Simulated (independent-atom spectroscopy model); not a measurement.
**Rb₂TlNiF₆: X-ray fluorescence**

Material: Rb₂TlNiF₆, density 5.136 g/cm³ (from a DFT-relaxed cell). Calculated with the Sherman equation for a thick sample under monochromatic light: primary fluorescence only, ideal detector. Only a fixed set of main lines is modelled (Kα, Kβ; from Sc Lℓ, Lη, Lα, Lβ1-4,6,15, Lγ1-3; from Gd Mα and Mβ, which are rough), and Siegbahn partners within 80 eV are merged at their weighted mean. Lines under 1 keV or 0.3 % are left out.

Conditions: 30 keV photons, incidence 60°, take-off 40° from the surface.

```
energy (keV)  assignment  relative intensity  depth (μm)
       2.270    Tl Mα1,2                0.37        0.81
       7.472    Ni Kα1,2                 6.2         7.8
       8.265    Ni Kβ1,3                 1.1         9.8
       8.953       Tl Lℓ                 1.5         9.5
      10.172      Tl Lα2                 3.9          13
      10.268      Tl Lα1                35.0          13
      10.994       Tl Lη                0.70          15
      11.812      Tl Lβ6                0.67          18
      11.931      Tl Lβ4                 3.9          18
      12.213      Tl Lβ1                32.2          19
      12.269   Tl Lβ2,15                10.9          19
      12.390      Tl Lβ3                 4.7          19
      13.375    Rb Kα1,2               100.0          14
      14.291      Tl Lγ1                 5.7          17
      14.625      Tl Lγ2                0.98          17
      14.738      Tl Lγ3                0.98          14
      14.958    Rb Kβ1,3                16.2          15
      15.185      Rb Kβ2                 1.9          15
```

The depth is the 1/e sampling depth of each line in this geometry.

Task: How do the shares of the listed intensity compare with the atomic fractions?

Result: Rb: 52.0 % of the intensity, 20.0 % of the atoms; Tl: 44.8 % of the intensity, 10.0 % of the atoms; Ni: 3.2 % of the intensity, 10.0 % of the atoms. Excitation, fluorescence yield and absorption in the matrix differ from line to line. No peak is listed for F (not excited, outside the range or under the cut).
